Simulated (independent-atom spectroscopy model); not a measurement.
# X-ray reflectivity of ZnSe / GaN

Calculated: specular X-ray reflectivity by Parratt recursion with Névot-Croce roughness and Henke factors; no beam divergence or background; θ is the grazing angle of incidence, not 2θ. Photon energy 8047.8 eV; layers from the top.

| layer | density (g/cm³) | thickness (nm) | roughness of its top (nm) |
| --- | --- | --- | --- |
| ZnSe | 4.59 | 3.37 | 0.68 |
| GaN | 6.15 | substrate | 0.87 |

(θ (°), log₁₀ R): (0.100, -0.01), (0.150, -0.01), (0.200, -0.02), (0.250, -0.03), (0.300, -0.05), (0.350, -0.58), (0.400, -1.28), (0.450, -1.76), (0.500, -2.15), (0.550, -2.51), (0.600, -2.83), (0.650, -3.09), (0.700, -3.28), (0.750, -3.40), (0.800, -3.48), (0.850, -3.54), (0.900, -3.59), (0.950, -3.64), (1.000, -3.71), (1.050, -3.78), (1.100, -3.86), (1.150, -3.95), (1.200, -4.06), (1.250, -4.17), (1.300, -4.29), (1.350, -4.41), (1.400, -4.55), (1.450, -4.69), (1.500, -4.83), (1.550, -4.99), (1.600, -5.14), (1.650, -5.30), (1.700, -5.46), (1.750, -5.61), (1.800, -5.76), (1.850, -5.91), (1.900, -6.04), (1.950, -6.17), (2.000, -6.29), (2.050, -6.40), (2.100, -6.51), (2.150, -6.62), (2.200, -6.72), (2.250, -6.83), (2.300, -6.94), (2.350, -7.06), (2.400, -7.18), (2.450, -7.31), (2.500, -7.44), (2.550, -7.57), (2.600, -7.71), (2.650, -7.86), (2.700, -8.00), (2.750, -8.15), (2.800, -8.30), (2.850, -8.46), (2.900, -8.61), (2.950, -8.77), (3.000, -8.92)

The reflectivity stays below one half from 0.35° on. Away from its ends the grid shows no minima deeper than 0.02 in log₁₀ R, and log₁₀ R is -8.9 at 3°.
